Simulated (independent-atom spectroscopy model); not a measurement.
**X-ray reflectivity of GaN / InP**

Simulated: specular X-ray reflectivity by Parratt recursion with Névot-Croce roughness and Henke factors; no beam divergence or background; θ is the grazing angle of incidence, not 2θ. Photon energy 17479.3 eV; layers from the top.

| layer | density (g/cm³) | thickness (nm) | roughness of its top (nm) |
| --- | --- | --- | --- |
| GaN | 5.8 | 1.72 | 0.32 |
| InP | 4.81 | substrate | 0.57 |

(θ (°), log₁₀ R): (0.100, -0.03), (0.150, -0.75), (0.200, -1.54), (0.250, -1.98), (0.300, -2.30), (0.350, -2.57), (0.400, -2.80), (0.450, -3.00), (0.500, -3.20), (0.550, -3.38), (0.600, -3.57), (0.650, -3.74), (0.700, -3.92), (0.750, -4.09), (0.800, -4.26), (0.850, -4.43), (0.900, -4.59), (0.950, -4.74), (1.000, -4.89), (1.050, -5.03), (1.100, -5.17), (1.150, -5.29), (1.200, -5.41), (1.250, -5.53), (1.300, -5.65), (1.350, -5.76), (1.400, -5.87), (1.450, -5.99), (1.500, -6.11), (1.550, -6.22), (1.600, -6.34), (1.650, -6.47), (1.700, -6.59), (1.750, -6.71), (1.800, -6.84), (1.850, -6.97), (1.900, -7.09), (1.950, -7.22), (2.000, -7.35), (2.050, -7.48)

The reflectivity stays below one half from 0.15° on. Away from its ends the grid shows no minima deeper than 0.02 in log₁₀ R, and log₁₀ R is -7.5 at 2.05°.
